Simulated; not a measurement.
BeO (wurtzite, space group No. 186) at seven volumes, PBE (plane waves, PAW), shape and atoms relaxed at each. One row is withheld.

| V (Å³/atom) | P (GPa) | gap on the k-mesh (eV) |
|---|---|---|
| 6.380 | 23.52 | 8.47 |
| 6.591 | 14.53 | 8.11 |
| 6.801 | 6.75 | 7.77 |
| 7.011 | 0.01 | 7.46 |
| 7.222 | -5.85 | 7.16 |
| 7.432 | ? | ? |
| 7.642 | -15.35 | 6.60 |

Question: Fit the shown pressures and predict the withheld one.

Answer: P = (3/2)B₀(x^(7/2) − x^(5/2))[1 + (3/4)(B′ − 4)(x − 1)] with x = (V₀/V)^(2/3). Least squares on the six rows gives V₀ = 7.012 Å³/atom, B₀ = 209 GPa, B′ = 3.71. At V = 7.432, x = 0.9620 and P = -10.91 GPa. The run itself gave -10.93 GPa.

Question: Do the same for the gap.

Answer: A parabola in y = ln(V/V₀) gives E_g = 7.46 + (-10.3)y + (4)y² eV; at y = 0.0582 that is 6.87 eV. The run gave 6.88 eV.

Space group P6_3mc (wurtzite). The PBE relaxation kept the symmetry of its start.

Potentials: the earlier of the program's two PAW sets.
